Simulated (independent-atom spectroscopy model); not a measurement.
## Microprobe k-ratios of Li₂SiPbS₄

Material: Li₂SiPbS₄, density 3.882 g/cm³ (from a cell in the Crystallography Open Database). Simulated microprobe data: single-scattering Monte Carlo (8000 tracks, Dirac elastic cross sections, Joy-Luo stopping), k-ratios against notional pure-element standards, absorption on the way out, no fluorescence or Coster-Kronig feeding. H to Be give no line.

Beam 15 keV at normal incidence, take-off angle 40°.

```
 line  mass share (%)  k-ratio  k / mass fraction  escaping fraction  mean depth (nm)
Si Kα             7.4   0.0708               0.95               0.74              460
Pb Mα            54.9    0.467               0.85               0.83              440
 S Kα            34.0    0.347               1.02               0.82              450
```

Run: 0.45 s of CPU time on 1 thread of Intel(R) Xeon(R) Processor @ 2.60GHz (shared host), peak memory 0.87 GiB. The time includes the standards where they had not yet been cached.
